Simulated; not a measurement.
TiPbO3:
```xyz
5
Lattice="3.8421 0.0000 0.0000 0.0000 3.8421 0.0000 0.0000 0.0000 4.4858" Properties=species:S:1:pos:R:3 pbc="T T T"
Ti     1.9210     1.9210     2.1308
Pb     0.0000     0.0000     0.1057
O      1.9210     1.9210     3.8720
O      1.9210     0.0000     1.6693
O      0.0000     1.9210     1.6693
```

Relaxed with r²SCAN. Special points in fractions of this cell's reciprocal vectors: Γ (0.000, 0.000, 0.000); X (0.000, 0.500, 0.000); M (0.500, 0.500, 0.000); Z (0.000, 0.000, 0.500); R (0.000, 0.500, 0.500); A (0.500, 0.500, 0.500).

Problem. List the band energies nearest the valence-band maximum at these points for r²SCAN with spin–orbit coupling (plane waves, PAW).

Solution. In eV from the valence-band maximum; about four levels below and three above (degenerate sets whole), none deeper than 8.9 eV; points with the same levels are listed once.

| k | below | above |
|---|---|---|
| Γ | -1.53 -1.53 -1.48 -1.48 | 2.13 2.13 3.73 3.73 |
| X | -2.40 -2.40 0.00 0.00 | 3.14 3.14 3.49 3.49 |
| M | -2.14 -2.14 -0.65 -0.65 | 3.07 3.07 3.61 3.61 |
| Z | -1.45 -1.45 -1.03 -1.03 | 2.13 2.13 2.87 2.87 |
| R | -1.42 -1.42 -0.93 -0.93 | 3.22 3.22 3.75 3.75 |
| A | -1.25 -1.25 -1.25 -1.25 -0.66 -0.66 | 3.24 3.24 3.45 3.45 |

Space group P4mm. Its axis ratio c/a = 1.17 departs by over 6 % from that of the usual cell of this phase: another minimum, or an error of the functional. The r²SCAN relaxation kept the symmetry of its start; its stability against distortions is not shown here. The run is not spin-polarised.

Potentials: the later of the program's two PAW sets.
